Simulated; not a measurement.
An input:

Input:
```yaml
crystal:
  lattice:
    - [0.0, 2.3130086667, 2.3130086667]
    - [2.3130086667, 0.0, 2.3130086667]
    - [2.3130086667, 2.3130086667, 0.0]
  atoms:
    - { symbol: O, position: [0.0, 0.0, 0.0] }
    - { symbol: Li, position: [0.25, 0.25, 0.25] }
    - { symbol: Li, position: [0.75, 0.75, 0.75] }
kpoints:
  mp_grid: { grid: [10, 10, 10] }
basis: { xc_grid: 2 }
hamiltonian:
  xc: pbe
  pseudopotentials: { kind: paw }
scf:
  occupations: { method: gaussian, width: 0.01 }
relax:
  f_tol: 0.01
  max_steps: 60
  cell: { stress_tol: 0.03 }
output: { eigenvalues: true }
```

Question: How many symmetry operations and irreducible k-points will the run report?

Answer: 48 operations, 47 of 1000 k-points.

Question: With a cutoff of 420 eV, how many plane waves at Γ?

Answer: 531.

It took around 3 core-seconds (rough) on shared server cores.

Space group Fm-3m (anti-fluorite). The cell was relaxed with PBE under the symmetry of its start.

Potentials: the later of the program's two PAW sets.

The program is a plane-wave DFT code.
